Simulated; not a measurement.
FeS2 (marcasite type, space group Pnnm)

```
CELL_PARAMETERS angstrom
      4.36748     0.00000     0.00000
      0.00000     5.33315     0.00000
      0.00000     0.00000     3.34441
ATOMIC_POSITIONS crystal
  Fe 0.50000 0.50000 0.50000
  Fe 0.00000 0.00000 0.00000
  S  0.70718 0.87443 0.50000
  S  0.20718 0.62557 0.00000
  S  0.79282 0.37443 0.00000
  S  0.29282 0.12557 0.50000
```

Two-dimensional scan of atom 3 (S, nearest neighbour Fe at 2.192 Å; its periodic images, 3.3 Å or more away, move with it): u runs along (1.000, 0.000, 0.000), v along (0.000, 1.000, 0.000) (Cartesian). Cell and other atoms are fixed.

The numbers are results of PBEsol (plane waves to 420 eV, PAW, scalar-relativistic), not measurements. k mesh 6×5×8 (Γ-centred), Fermi-Dirac smearing 0.05 eV. E stands for the smeared free energy. Points where atoms come too close for the PAW data are left out (x in tables, blank in figures). FeS2 is run without spin polarisation. FeS2 was relaxed with its symmetry unable to fall. Relaxed FeS2 has the space group of a phase filed in the COD or a table of measured cells, and wasn't matched to it further. The zero of ΔE is the undisplaced structure. Axes are in Å.

Q: Predict the ΔE (meV/cell) at all points of the grid u = -0.330, -0.220, -0.110, 0.000, 0.110, 0.220, 0.330 by v = -0.330, -0.220, -0.110, 0.000, 0.110, 0.220, 0.330.

A: ΔE (meV/cell), with u across and v down:

```
v \ u   -0.330  -0.220  -0.110  0.000  0.110  0.220  0.330
------  ------  ------  ------  -----  -----  -----  -----
-0.330       x    1848    1353   1032    888    918   1114
-0.220    1506     985     625    430    401    536    828
-0.110     973     515     225    102    145    353    722
0.000      807     354      88      0     89    353    788
0.110      947     450     172     95    212    522   1018
0.220     1361     773     452    366    501    850   1401
0.330     2032    1300     908    797    939   1318   1913
```

(A displaced cell: forces are minus the slopes of the energy, force constants its curvatures, and phonons follow from these.)
